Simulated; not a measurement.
Au (hcp, Mg type)

```
CELL_PARAMETERS angstrom
      2.83698     0.00000     0.00000
     -1.41849     2.45690     0.00000
      0.00000     0.00000     4.76197
ATOMIC_POSITIONS crystal
  Au 0.33333 0.66667 0.25000
  Au 0.66667 0.33333 0.75000
```

These are LDA (plane waves to 420 eV, PAW, scalar-relativistic) values and carry that method's errors. DFPT wavenumbers on a 20×20×10 k mesh, in cm⁻¹ and rounded to 5; i marks imaginary ones, q is in fractions of the reciprocal vectors of the cell shown, and the three acoustic modes at Γ are left out. The program warned that its band solver left a few bands short of their tolerance. Au was relaxed with its symmetry unable to fall. Spin-orbit coupling is left out, though Au is heavy. The relaxation of Au began in Cmcm and ended in this group. This is one of several known forms of Au; the measured ambient cells at hand have space group No. 225.

### Question
Does any mode at Γ, M = (0.5, 0.0, 0.0), A = (0.0, 0.0, 0.5), L = (0.5, 0.0, 0.5) come out imaginary?

### Answer
No imaginary mode at these points (lowest 30 cm⁻¹ at A = (0.0, 0.0, 0.5)); other wave vectors were not tested.

### Question
List the wavenumbers at Γ, M = (0.5, 0.0, 0.0), A = (0.0, 0.0, 0.5), L = (0.5, 0.0, 0.5), with degeneracies.

### Answer
```json
[
 {"q": "Γ", "wavenumbers (cm⁻¹)": "40 (×2), 150"},
 {"q": "M = (0.5, 0.0, 0.0)", "wavenumbers (cm⁻¹)": "65, 65, 80, 105, 140, 155"},
 {"q": "A = (0.0, 0.0, 0.5)", "wavenumbers (cm⁻¹)": "30 (×4), 105 (×2)"},
 {"q": "L = (0.5, 0.0, 0.5)", "wavenumbers (cm⁻¹)": "70 (×2), 80 (×2), 155 (×2)"}
]
```
